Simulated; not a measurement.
zincblende-structured FrCl: what the numbers say

Computed with an electronic-structure code (plane waves, PAW, 600 eV cutoff): PBEsol, scalar-relativistic, no spin polarisation, Γ-centred 6×6×6 mesh, 0.05 eV Gaussian smearing; PAW files: the program's generated set soft_2.

The structure was built from a prototype; whether the compound forms in it isn't claimed.

The relaxed structure (symmetry read at 0.01 Å). The structure is cubic, space group F-43m (No. 216). Conventional cell: a = 7.813 Å, b = 7.813 Å, c = 7.813 Å, α = 90.00°, β = 90.00°, γ = 90.00°. Fr (site symmetry -43m) is surrounded by 4 Cl at 3.38 Å. Cl (site symmetry -43m) has 4 Fr at 3.38 Å as nearest neighbours. (Neighbours are counted to 15 % beyond the shortest distance.)

**Question.** Should it be a metal or an insulator?

**Answer.** Formal charges Fr⁺, Cl⁻ balance and leave closed shells on every ion, so a band insulator is expected, and the gap is 4.05 eV.

**Question.** What kind of gap is it?

**Answer.** It is indirect: 4.05 eV, against 4.40 eV for the smallest direct gap. Within 0.6 eV of the edges the projected states are 95 % Cl 3p at the top of the valence band and 90 % Fr 7s at the bottom of the conduction band. The lowest excitation takes an electron from Cl back to Fr, as in ionic insulators.

**Question.** How stiff is it, in energy terms?

**Answer.** B0·V0 = 9.2 GPa × 59.70 Å³ = 3.41 eV/atom sets the scale: near the minimum ΔE ≈ ½ B0 V0 x², with x = V/V0 − 1, and a pressure of 0.09 GPa squeezes the volume by about 1 %. At the ends of the curve: x = −4.1 % predicts 2.9 meV/atom and the run gives 3.2; x = +3.9 % predicts 2.5 meV/atom and the run gives 2.4. The lopsidedness is anharmonic: atoms resist being pushed together more than being pulled apart.

**Question.** Which Debye temperature follows from the elastic moduli?

**Answer.** K = 9.2 GPa and G = 0.9 GPa (Hill). With a density of 3.600 g/cm³ (mean mass 129.2 u, 59.61 Å³/atom), K = 9.23 and G = 0.94 GPa from the unrounded constants, v_l = √((K + 4G/3)/ρ) = 1710 m/s and v_t = √(G/ρ) = 510 m/s. The mean [(1/v_l³ + 2/v_t³)/3]^(−1/3) is 580 m/s, and θ_D = (ħ/k_B)(6π²/V)^(1/3) v_m ≈ 44 K, with V the volume an atom.

All results together:

```
Volume                                                : 59.61 Å³/atom
Band gap                                              : 4.05 eV
Smallest direct gap                                   : 4.40 eV
Formation energy from the elements (0 K, uncorrected) : -1.86 eV/atom
Bulk modulus (Birch–Murnaghan)                        : 9.2 GPa
Pressure derivative B0′                               : 4.9
Shear modulus (Hill)                                  : 0.9 GPa
Young's modulus                                       : 2.7 GPa
Poisson's ratio                                       : 0.45
Elastically stable                                    : barely (least eigenvalue 0.7 GPa), so the shear moduli are uncertain
```

Semilocal functionals underestimate band gaps, commonly by a third or more. These numbers lack spin–orbit coupling. The program warned that the potential is rough where the density is thin (voids or gaps), so long spacings are poorly fixed.

Wall time of the runs with 2 atoms in the input, where recorded: PBEsol single point (5 runs), 1.5 to 7.9 s each; PBEsol elastic-constant run, 27 s. They ran on 4 threads (processor not recorded). Launch command: `dft run input.yaml --threads 4 --pin off --max-ram 4096MiB --backend cpu --events-out ev --progress --plain --runs-dir out`. Each time covers all that its run computed. The program was a development build.
